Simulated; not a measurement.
LiNbSe₂:
```cif
data_Li2Nb2Se4
_chemical_formula_sum 'Se4 Nb2 Li2'
_space_group_name_H-M_alt 'P63/mmc'
_space_group_IT_number 194
_space_group_name_Hall '-P 6c 2c'
_cell_length_a 3.47443
_cell_length_b 3.47443
_cell_length_c 13.24562
_cell_angle_alpha 90.000
_cell_angle_beta 90.000
_cell_angle_gamma 120.000
loop_
_atom_site_label
_atom_site_type_symbol
_atom_site_symmetry_multiplicity
_atom_site_Wyckoff_symbol
_atom_site_fract_x
_atom_site_fract_y
_atom_site_fract_z
_atom_site_occupancy
Se1 Se 4 f 0.66667 0.33333 0.12428 1
Nb1 Nb 2 b 0.00000 0.00000 0.25000 1
Li1 Li 2 a 0.00000 0.00000 0.00000 1
```

Relaxed with PBE+D3(BJ).

Q: Decompose the optical modes at the zone centre into irreducible representations, and say which are infrared and Raman allowed.

A: Point group 6/mmm: Γ_opt = A1g + 2A2u + 2B1g + 2B2u + E1g + 2E1u + 2E2g + 2E2u. Infrared: A2u, E1u. Raman: A1g, E1g, E2g.

Q: Assign frequencies (DFPT, the unnamed program at the PBE+D3(BJ) level (PAW); without the LO–TO term).

A: E2g 53, B1g 76, E2u 148, E1g 168, B2u 209, A1g 228, E1u 249, E2g 269, E2u 279, E1u 291, A2u 312, B1g 317, A2u 339, B2u 419 cm⁻¹.

Subscripts of B labels follow the axes of the standard setting.

Space group P6_3/mmc. The cell is a constructed one: a structure type filled with these elements; the Crystallography Open Database copy checked does not list it. Whether it is the stable phase at ambient conditions was not checked. The PBE+D3(BJ) relaxation kept the symmetry of its start; of distortions, only those at the zone centre were tested. No spin polarisation was allowed.

Potentials: the later of the program's two PAW sets.
